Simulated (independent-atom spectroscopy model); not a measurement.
**X-ray reflectivity of BaTiO₃ / GaN**

Simulated: specular X-ray reflectivity by Parratt recursion with Névot-Croce roughness and Henke factors; no beam divergence or background; θ is the grazing angle of incidence, not 2θ. Photon energy 8047.8 eV; layers from the top.

| layer | density (g/cm³) | thickness (nm) | roughness of its top (nm) |
| --- | --- | --- | --- |
| BaTiO₃ | 5.6 | 2.5 | 0.57 |
| GaN | 6.15 | substrate | 0.47 |

(θ (°), log₁₀ R): (0.100, -0.02), (0.150, -0.03), (0.200, -0.05), (0.250, -0.07), (0.300, -0.10), (0.350, -0.60), (0.400, -1.21), (0.450, -1.59), (0.500, -1.89), (0.550, -2.14), (0.600, -2.36), (0.650, -2.56), (0.700, -2.73), (0.750, -2.89), (0.800, -3.03), (0.850, -3.15), (0.900, -3.27), (0.950, -3.37), (1.000, -3.47), (1.050, -3.56), (1.100, -3.65), (1.150, -3.74), (1.200, -3.83), (1.250, -3.91), (1.300, -4.00), (1.350, -4.08), (1.400, -4.17), (1.450, -4.26), (1.500, -4.35), (1.550, -4.45), (1.600, -4.55), (1.650, -4.65), (1.700, -4.76), (1.750, -4.87), (1.800, -4.98), (1.850, -5.09), (1.900, -5.22), (1.950, -5.34), (2.000, -5.47), (2.050, -5.60)

The reflectivity stays below one half from 0.35° on. Away from its ends the grid shows no minima deeper than 0.02 in log₁₀ R, and log₁₀ R is -5.6 at 2.05°.
